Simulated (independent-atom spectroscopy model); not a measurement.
**Angle-resolved photoemission from 0.42 nm PbS on Si**

Calculated: angle-resolved photoelectron peak ratio of a uniform film on a substrate, with effective attenuation lengths from TPP-2M inelastic mean free paths (nominal band gaps) corrected for elastic scattering by the single-scattering albedo, Dirac-Hartree-Slater cross sections, magic-angle geometry in the dipole approximation. Angles are from the surface normal. Film PbS (7 g/cm³) on Si (2.33 g/cm³), photon energy 1253.6 eV, peaks Pb 4f7/2 (film) and Si 2s (substrate).

Attenuation lengths: 1.95 nm for the film peak in the film, 1.93 nm for the substrate peak in the film and 2.33 nm in the substrate.

The ratio is R = R∞·[1 − exp(−d/(L_f cos θ))]/exp(−d/(L_s cos θ)), with L_f and L_s the first two lengths and R∞ = 4.352 the ratio of the bulk signals, which holds the third.

| emission angle (°) | film/substrate ratio |
| --- | --- |
| 0 | 1.05 |
| 10 | 1.07 |
| 20 | 1.13 |
| 30 | 1.23 |
| 40 | 1.42 |
| 45 | 1.56 |
| 50 | 1.74 |
| 55 | 1.99 |
